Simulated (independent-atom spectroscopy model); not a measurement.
Simulated microprobe data: single-scattering Monte Carlo (8000 tracks, Dirac elastic cross sections, Joy-Luo stopping), k-ratios against notional pure-element standards, absorption on the way out, no fluorescence or Coster-Kronig feeding. H to Be give no line.

Task: At 15 keV and take-off angle 40° a compound of density 5.393 g/cm³ gives the k-ratios Na Kα 0.0608, Gd Lα 0.427, Se Lα 0.309. It holds only these elements. What is its simplest formula?

Result: The composition follows by iterating the matrix correction: NaGdSe₂, with mass fractions Na 6.8 %, Gd 46.5 %, Se 46.7 %. The matrix corrections, mass fraction over k-ratio, are Na 1.12, Gd 1.09, Se 1.51; the escaping fractions of the generated X-rays are Na 0.59, Gd 0.96, Se 0.48.

Run: 0.67 s of CPU time on 1 thread of Intel(R) Xeon(R) Processor @ 2.60GHz (shared host), peak memory 0.87 GiB. The time includes the standards where they had not yet been cached.
